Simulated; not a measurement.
CdTe (rock salt)

Space group Fm-3m (No. 225); a = 5.999 Å, b = 5.999 Å, c = 5.999 Å, α = 90.00°, β = 90.00°, γ = 90.00°

```json
[
 {"atom": "Cd", "site": "4a", "symmetry": "m-3m", "x": "0.0000", "y": "0.0000", "z": "0.0000"},
 {"atom": "Te", "site": "4b", "symmetry": "m-3m", "x": "0.5000", "y": "0.5000", "z": "0.5000"}
]
```
(The calculation used a cell of 2 atoms; values per cell refer to that cell.)

Tetragonal (Bain) path: ratio = (stretch along [001]) / (stretch normal to [001]), with the cubic cell at 1. The volume and, as far as symmetry lets them, the atoms relax at each ratio.

Calculation: PBEsol (plane waves to 420 eV, PAW, scalar-relativistic). Energies are extrapolated to zero smearing. Compression counts positive. Meshes differ from point to point; differences under 0.01 eV/atom mean nothing. k meshes: 13×13×13, 14×14×14, 15×15×15. σ∥ − σ⊥ is the stress along the axis minus that across it. CdTe was relaxed with its symmetry unable to fall. Spin-orbit coupling is left out, though Te is heavy. This is one of several known forms of CdTe; the measured ambient cells at hand have space group No. 216. The zero of ΔE is the cubic cell at ratio 1.

Question: What ΔE (eV/atom) and σ∥ − σ⊥ (GPa) does the calculation give at ratio = 0.707, 0.729, 0.763, 0.797, 0.866, 1.003, 1.071, 1.140?

Answer: 
| ratio | ΔE (eV/atom) | σ∥ − σ⊥ (GPa) |
|---|---|---|
| 0.707 | 0.47 | 13.7 |
| 0.729 | 0.40 | 14.5 |
| 0.763 | 0.31 | 15.1 |
| 0.797 | 0.23 | 14.6 |
| 0.866 | 0.09 | 11.1 |
| 1.003 | 0.00 | -0.2 |
| 1.071 | 0.02 | -3.8 |
| 1.140 | 0.05 | -6.0 |

(Under strain, the slope of the energy per volume gives the stress and its curvature an elastic modulus.)
